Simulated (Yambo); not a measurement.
Yambo input for a free-standing BN monolayer (symmetry P-6m2, slab cell 13.0 Å high) under biaxial strain of -3 % in the plane (a = 2.430 Å, b = 2.430 Å, c = 13.000 Å, α = 90.00°, β = 90.00°, γ = 120.00°), on PBEsol (pw.x of Quantum ESPRESSO, ONCV potentials, without SOC) wavefunctions on a 30×30×1 mesh:

```
rim_cut
optics
chi
dipoles
kernel
RandQpts= 1000000
RandGvec= 2 Ry
CUTGeo= "slab z"
FFTGvecs= 30 Ry
Chimod= "HARTREE"
NGsBlkXd= 2 Ry
% QpntsRXd
 1 | 1 |
%
% BndsRnXd
 1 | 16 |
%
GrFnTpXd= "R"
% EnRngeXd
 0.0 | 20.0 | eV
%
% DmRngeXd
 0.2 | 0.2 | eV
%
CGrdSpXd= 50
ETStpsXd= 161
% LongDrXd
 1.0 | 0.0 | 0.0 |
%
```

First lines of the file o-*.alpha_q1_inv_rpa_dyson:

```
Polarizability  ( -<<X>> ) @ Q(1):   1.00000000     0.00000000     0.00000000    [q->0 direction]
#
# Polarizability units: length
#
# [ X ] Hartree size     :  13
# [GEN] GF Energies     : Perdew, Burke & Ernzerhof SOL(X)+Perdew, Burke & Ernzerhof SOL(C)
# [GEN] Green`s Function     : Retarded
#
# [GEN] Gauge     : Length
# [GEN] [r,Vnl] included     : yes
#
#    E[1] [eV]     Im(alpha)     Re(alpha)     Im(alpha_o)     Re(alpha_o)
#
     0.000000     -0.87727E-19     1.857827     -0.87748E-19     1.858044
     0.125000     0.001782     1.858381     0.001783     1.858598
     0.250000     0.003574     1.860047     0.003575     1.860264
     0.375000     0.005385     1.862833     0.005386     1.863051
     0.500000     0.007223     1.866753     0.007225     1.866972
     0.625000     0.009101     1.871829     0.009103     1.872049
     0.750000     0.011027     1.878087     0.011030     1.878308
     0.875000     0.013014     1.885561     0.013017     1.885784
     1.000000     0.015074     1.894291     0.015077     1.894517
     1.125000     0.017220     1.904328     0.017224     1.904556
     1.250000     0.019468     1.915729     0.019472     1.915959
     1.375000     0.021833     1.928561     0.021839     1.928794
     1.500000     0.024336     1.942902     0.024342     1.943139
     1.625000     0.026997     1.958844     0.027004     1.959085
     1.750000     0.029842     1.976490     0.029849     1.976736
     1.875000     0.032898     1.995963     0.032906     1.996213
     2.000000     0.036199     2.017401     0.036208     2.017657
     2.125000     0.039783     2.040966     0.039794     2.041227
     2.250000     0.043698     2.066845     0.043710     2.067113
     2.375000     0.047999     2.095255     0.048011     2.095530
     2.500000     0.052751     2.126451     0.052765     2.126735
     2.625000     0.058037     2.160730     0.058052     2.161023
     2.750000     0.063956     2.198446     0.063973     2.198749
     2.875000     0.070632     2.240015     0.070652     2.240330
     3.000000     0.078223     2.285939     0.078246     2.286267
     3.125000     0.086928     2.336821     0.086954     2.337164
     3.250000     0.097006     2.393397     0.097035     2.393757
     3.375000     0.108799     2.456574     0.108833     2.456952
     3.500000     0.122766     2.527481     0.122805     2.527882
     3.625000     0.139539     2.607549     0.139584     2.607975
     3.750000     0.160009     2.698613     0.160063     2.699069
```
(The file goes on to the top of the energy range; α is in bohr.) Convergence of the RPA response with its 30×30×1 mesh was not tested.

Geometry strained from the cell relaxed with PBEsol, atoms relaxed again.
